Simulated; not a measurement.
TaC:
```yaml
crystal:
  lattice:
    - [2.76822, 0.00000, 0.00000]
    - [0.00000, 2.76822, 0.00000]
    - [0.00000, 0.00000, 2.76822]
  atoms:
    - { symbol: Ta, position: [0.00000, 0.00000, 0.00000] }
    - { symbol: C, position: [0.50000, 0.50000, 0.50000] }
```

Relaxed with PBEsol. Special points in fractions of this cell's reciprocal vectors: Γ (0.000, 0.000, 0.000); X (0.000, 0.500, 0.000); M (0.500, 0.500, 0.000); R (0.500, 0.500, 0.500).

Question: List the band energies nearest the Fermi level at these points for PBEsol (plane waves, PAW).

Answer: In eV from the Fermi level; about four levels below and three above (degenerate sets whole), none deeper than 8.9 eV; … stands for higher levels left out; points with the same levels are listed once.

```csv
k,below,above
Γ,-3.22 -3.22,1.10 1.10 1.10
X,-7.86 -1.99 -1.80 -1.80,5.90 6.58 …
M,-3.11 -3.11 -2.22,2.11 2.13 2.13
R,-7.17 -6.74 -6.74 -6.74,8.51 8.51 …
```

Space group Pm-3m (CsCl type). The cell is a constructed one: a structure type filled with these elements; neither database checked (COD, Materials Project) lists it. It is not the phase usual at ambient conditions (space group No. 225). The cell was relaxed with PBEsol under the symmetry of its start. At this level the phase is mechanically unstable. The run is not spin-polarised. Spin–orbit coupling is left out wherever it is not named.

Potentials: the earlier of the program's two PAW sets. The files were generated under PBE; for other functionals the program regenerates the frozen cores, and for LDA and PBEsol the local potential too.
